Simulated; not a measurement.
The following input was run with an electronic-structure code.

```yaml
crystal:
  lattice:
    - [-2.2458375961, 1.9298422864, 4.4545091978]
    - [1.9847701565, -2.0897955378, 4.4043133277]
    - [2.3440202272, 2.1879781688, -4.5339144007]
  atoms:
    - { symbol: Mg, position: [0.0, 0.0, 0.0] }
    - { symbol: Al, position: [0.5, 0.5, 0.0] }
    - { symbol: Al, position: [0.2012051721, 0.74915554, 0.4450368707] }
    - { symbol: Al, position: [0.7987948279, 0.25084446, 0.5549631293] }
basis:
  ecutwfc: 420
kpoints:
  mp_grid: { grid: [10, 10, 12] }
hamiltonian:
  xc: pbesol
scf:
  occupations: { method: gaussian, width: 0.1 }
output:
  forces: true
  stress: true
  eigenvalues: true
```

Run as
```bash
dft run input.yaml --threads 1 --pin off --max-ram 1331MiB --backend cpu --events-out ev --progress --plain --runs-dir out
```

Method: DFT PBEsol, scalar-relativistic, plane waves, PAW.

From the run's log, abridged:

```
Pseudopotentials: kind: paw
Pseudopotential: Mg, paw, valence charge 10, recommended cutoff 420 eV (normal)
Pseudopotential: Al, paw, valence charge 3, recommended cutoff 420 eV (normal)
Functional definition: PBEsol
Crystal: 4 atoms, lattice volume = 78.817 Å³
Basis set: ecut = 420 eV, 1527 PW (Γ), exchange–correlation on 72×72×80 points (8 copies of the dense FFT grid, shifted against one another)
Bands: 14, of which v1, the nominal top of the filled ones, is band 10 counted from 1 (9 counted from 0)
Symmetry: 2 space group operations
Space group: P-1 (ITA 2), of the structure as read, at distance tolerance 4.3e-5 Å
k-points: 604 of 1200
Initial density: superposition of atomic densities (neutral atoms: chi_scale 0, normalization atom), corrected by the library's trained network
Initial wavefunctions: pseudopotential atomic-orbital guess
Functional: x = pbesol(κ = 0.804, μ = 0.12345679), c = pbesol(β = 0.046)
SCF iter   1: F=—  HF=-3485.241272 eV  |F-HF|=—  |Δ(HF+E_count)|=         —  Δρ=1.32e-3  dr2=1.43e-3  ethr=1.77e-3  ⟨swp⟩=6.0  Hψ=52404  notcnv=0
SCF iter   2: F=—  HF=-3485.240467 eV  |F-HF|=—  |Δ(HF+E_count)|=   8.05e-4  Δρ=8.13e-4  dr2=5.69e-4  ethr=7.54e-6  ⟨swp⟩=2.0  Hψ=17981  notcnv=0
SCF iter   3: F=—  HF=-3485.240296 eV  |F-HF|=—  |Δ(HF+E_count)|=   1.71e-4  Δρ=2.72e-4  dr2=2.95e-5  ethr=2.99e-6  ⟨swp⟩=2.4  Hψ=13783  notcnv=0
SCF iter   4: F=—  HF=-3485.240267 eV  |F-HF|=—  |Δ(HF+E_count)|=   2.85e-5  Δρ=1.10e-4  dr2=5.37e-6  ethr=1.55e-7  ⟨swp⟩=2.1  Hψ=13725  notcnv=0
SCF iter   5: F=—  HF=-3485.240263 eV  |F-HF|=—  |Δ(HF+E_count)|=   3.82e-6  Δρ=6.49e-5  dr2=1.50e-6  ethr=2.83e-8  ⟨swp⟩=2.0  Hψ=10640  notcnv=0
SCF iter   6: F=—  HF=-3485.240262 eV  |F-HF|=—  |Δ(HF+E_count)|=   1.36e-6  Δρ=2.38e-5  dr2=1.62e-7  ethr=7.89e-9  ⟨swp⟩=2.0  Hψ=10829  notcnv=0
SCF iter   7: F=-3485.240262 eV  HF=-3485.240262 eV  |F-HF|=1.71e-8  |Δ(HF+E_count)|=   1.90e-7  Δρ=5.42e-6  dr2=8.61e-9  ethr=5.26e-10  ⟨swp⟩=5.3  Hψ=32047  notcnv=0
SCF 1 converged in 7 iterations: F = -3485.240262 eV  dr2 = 8.61e-9
SCF converged after 7 iterations
Free energy (F): -3485.240262 eV
Harris-Foulkes:  -3485.240262 eV  (|F-HF|=1.71e-8)
Internal energy: -3485.231604 eV  (E = F + TS)
E sigma→0 (E₀):  -3485.235933 eV
Entropy (-TS):   -0.008657 eV (-2.164 meV/atom)
Fermi energy:    6.292377 eV
--- Per-component energies (eV) ---
  E_band       = -328.473453
  E_kinetic    = 138.129982
  E_local      = -1820.677300  (includes V_loc(G=0)·N_el)
  E_nonlocal   = 127.585192
  E_hartree    = 692.275219
  E_xc         = -143.865690
  E_vxc        = -120.737851  (∫ρ·V_xc dr)
  E_paw        = -1644.997260  (= ΣΔE_a)
  E_vpaw       = -37.327243  (= ΣTr[D̂ρ^β])
  E_aug_tail   = -0.000009  (compensation charges beyond the density's cutoff)
  E_ewald      = -833.798017
  E_core_change = 0.116279  (= ΣΔE_core)
  E_smearing   = -0.008657  (= −TS)
--- Forces (eV/Å), atoms counted from 1 ---
  atom   1  Mg     0.00000000     0.00000000     0.00000000
  atom   2  Al     0.00000000     0.00000000     0.00000000
  atom   3  Al    -0.10869893     0.82521752    -0.07981337
  atom   4  Al     0.10869893    -0.82521752     0.07981337
--- Stress (GPa, compression-positive) ---
       -4.672774      -1.186837       0.971631
       -1.186837      -3.115324       0.357541
        0.971631       0.357541      -5.471819
  P = ⅓ Tr σ = -4.4200 GPa (-44.200 kbar)
--- Band table (eV; the first three rows and the last of 604) ---
  k-point 0: bands = ["-69.2903", "-36.2394", "-36.2318", "-36.2307", "-3.1992", "3.7881", "4.4414", "5.3212", "5.9301", "6.4510", "6.8926", "7.0412", "7.1206", "7.6760"]
  k-point 1: bands = ["-69.2903", "-36.2394", "-36.2319", "-36.2307", "-3.0908", "3.8189", "4.4253", "4.8035", "5.5443", "5.7046", "6.5672", "7.3178", "8.2236", "8.4072"]
  k-point 2: bands = ["-69.2903", "-36.2395", "-36.2319", "-36.2307", "-2.7669", "3.7398", "3.9371", "4.5668", "4.7742", "5.0829", "5.9354", "7.8423", "8.6434", "9.7206"]
  k-point 603: bands = ["-69.2903", "-36.2394", "-36.2318", "-36.2307", "-1.6555", "-0.9623", "4.0899", "4.9902", "4.9959", "6.2632", "10.0714", "11.0534", "11.1758", "11.6217"]
```

The calculation finished and met its thresholds.

Time and hardware: the PBEsol single point behind this (4 atoms in its input) took 41 s (wall time) on one thread (processor not recorded). The program was a development build.
